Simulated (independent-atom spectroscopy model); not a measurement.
## PbAu₂: photoelectron survey

Material: PbAu₂, density 16.045 g/cm³ (from a cell in the Crystallography Open Database). Simulated survey. Each area is atoms × Dirac-Hartree-Slater cross section × dipole angular factor (unpolarised light) × TPP-2M mean free path, with flat transmission and tabulated elemental binding energies, so there are no chemical shifts. The TPP-2M gap parameter is set to 0, which shortens the paths if the solid is an insulator. At this photon energy non-dipole terms are ignored and TPP-2M is extrapolated. Listed are full shells bound by more than 14 eV, with kinetic energy above 150 eV and area above 1 % of the strongest (a doublet is listed only if both partners pass the cuts on binding and kinetic energy, and then whole if its stronger partner passes 1 %); Auger lines and the 2s levels of N, O and F are left out, and shallow levels are bands in real solids.

Conditions: photon energy 5414.7 eV, 90° between source and analyser.

```tsv
binding energy (eV)	assignment	relative intensity
18.1	Pb 5d5/2	2.0
20.7	Pb 5d3/2	1.6
57.2	Au 5p3/2	5.3
74.2	Au 5p1/2	2.9
83.3	Pb 5p3/2	3.3
83.9	Au 4f7/2	4.3
87.6	Au 4f5/2	3.5
106.4	Pb 5p1/2	1.8
107.2	Au 5s	2.9
136.9	Pb 4f7/2	3.1
141.7	Pb 4f5/2	2.5
147.0	Pb 5s	1.6
335.1	Au 4d5/2	26.2
353.2	Au 4d3/2	19.8
412.2	Pb 4d5/2	15.7
434.3	Pb 4d3/2	11.9
546.3	Au 4p3/2	28.7
642.7	Au 4p1/2	14.8
643.5	Pb 4p3/2	15.9
761.9	Pb 4p1/2	8.0
762.1	Au 4s	12.3
891.8	Pb 4s	6.5
2206.0	Au 3d5/2	100.0
2291.0	Au 3d3/2	72.9
2484.0	Pb 3d5/2	55.9
2586.0	Pb 3d3/2	40.5
2743.0	Au 3p3/2	73.2
3066.0	Pb 3p3/2	36.0
3148.0	Au 3p1/2	31.4
3425.0	Au 3s	20.9
3554.0	Pb 3p1/2	14.1
3851.0	Pb 3s	9.0
```

Q: How do the shares of the listed intensity compare with the atomic fractions?

A: Au: 64.6 % of the intensity, 66.7 % of the atoms; Pb: 35.4 % of the intensity, 33.3 % of the atoms. Subshell cross sections and mean free paths differ from peak to peak.
